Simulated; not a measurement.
Monolayer Ti3C2O2 (M3X2T2 MXene-type, P-3m1 in the vacuum cell, 7 atoms) under equal strain ε along x and y, atoms relaxed, PBE in a plane-wave PAW code. Strained cells keep size and symmetry, so buckling is not allowed; words on stability below refer to the unstrained layer.

```csv
ε (%),tension xx (N/m)
-4,-22.45
-2,-10.35
0,0.00
2,9.00
4,?
```

**Question.** Fit the shown tensions and predict the withheld one.

**Answer.** A parabola gives σ = 0.06 + 484.7ε + (-1938)ε² N/m, whose slope estimates C11 + C12. At ε = 0.04 that is 16.35 N/m. The run itself gave 16.52 N/m.

The layer was typed in or built on a layer type; whether it exists free-standing was not checked. The PBE relaxation kept the symmetry of its start; whether a distortion lowers the energy is not shown. No spin polarisation was allowed.

Potentials: the later of the program's two PAW sets.
